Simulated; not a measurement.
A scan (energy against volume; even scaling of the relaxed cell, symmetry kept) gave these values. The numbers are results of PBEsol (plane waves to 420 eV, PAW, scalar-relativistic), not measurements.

The bulk modulus at fixed cell shape B₀ (third-order Birch-Murnaghan fit) comes out as 168 GPa, the pressure derivative B₀′ (fit) is 4.5 and the equilibrium volume of the fit is 11.70 Å³/atom.

Question: Of these crystals, all scanned alike, which one is it?
(A) Y₅Ge₃ (space group P6_3/mcm)
(B) TiBe₁₂ (space group I4/mmm)
(C) WO₂ (rutile)
(D) TiCdO₃ (space group R-3)

Answer: D, TiCdO₃ (space group R-3). The others have, for the bulk modulus at fixed cell shape: TiBe12 129 GPa, WO2 313 GPa, Y5Ge3 76.9 GPa

All were relaxed with their symmetry unable to fall. Spin-orbit coupling is left out. The relaxation of WO2 began in P2_1/c and ended in this group. WO2 at ambient conditions is a monoclinic distortion of rutile (space group No. 14) with paired W atoms; the undistorted rutile cell run here leaves no room for that pairing, so its modulus is that of an idealised structure. This structure of TiBe12 comes from the Materials Project and wasn't matched to a measured cell, so whether it has been observed is unchecked. This structure of Y5Ge3 comes from the Materials Project and wasn't matched to a measured cell, so whether it has been observed is unchecked. TiBe12 is run without spin polarisation. TiCdO3 is run without spin polarisation. WO2 is run without spin polarisation and with no Hubbard U. Y5Ge3 is run without spin polarisation. With the shape held, the modulus is that of even scaling; a crystal free to change shape is softer.

(Under strain, the slope of the energy per volume gives the stress and its curvature an elastic modulus.)
